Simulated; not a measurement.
Input:

TiAlB:
```yaml
crystal:
  lattice:
    - [1.64165, -7.34040, 0.00000]
    - [1.64165, 7.34040, 0.00000]
    - [0.00000, 0.00000, 3.05421]
  atoms:
    - { symbol: Al, position: [0.69498, 0.30502, 0.25000] }
    - { symbol: Al, position: [0.30502, 0.69498, 0.75000] }
    - { symbol: B, position: [0.47106, 0.52894, 0.75000] }
    - { symbol: B, position: [0.52894, 0.47106, 0.25000] }
    - { symbol: Ti, position: [0.08294, 0.91706, 0.75000] }
    - { symbol: Ti, position: [0.91706, 0.08294, 0.25000] }
```

This is the PBE-relaxed structure.

Question: All from PBE (plane waves, PAW), unless another level is named. Give the electronic character.

Answer: metallic (no gap).

Question: What about the density of states at the Fermi level?

Answer: 0.36 states/eV per atom (mean over ±0.08 eV).

Question: Give the formation energy from the elements (no fitted shifts).

Answer: -0.62 eV/atom.

Space group Cmcm. The start of the workflow was typed in or built on a structure type; neither database checked (COD, Materials Project) lists it. Its standing as an ambient phase is unchecked. The cell was relaxed with PBE under the symmetry of its start; whether a distortion lowers the energy is not shown. No spin polarisation was allowed. The references are the lowest solids computed at this level, not always the standard phases.

Potentials: the earlier of the program's two PAW sets.
